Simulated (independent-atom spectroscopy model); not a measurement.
NdAlPd₂: electron backscattering and penetration

Material: NdAlPd₂, density 8.243 g/cm³ (from a DFT-relaxed cell). Monte Carlo simulation with 6000 electron tracks, free-atom Dirac elastic cross sections and the Joy-Luo stopping power; no straggling, secondaries or channelling.

Beam tilt 45° from the normal.

| beam (keV) | backscatter coefficient | mean exit energy / beam energy | depth holding 99 % of tracks (nm) | median deposition depth (nm) | radius holding 90 % of exits (nm) |
| --- | --- | --- | --- | --- | --- |
| 2 | 0.44 | 0.73 | 36 | 8.6 | 18 |
| 5 | 0.48 | 0.75 | 120 | 32 | 69 |
| 7 | 0.48 | 0.76 | 200 | 55 | 120 |

Run: 0.51 s of CPU time on 1 thread of Intel(R) Xeon(R) Processor @ 2.60GHz (shared host), peak memory 0.87 GiB.
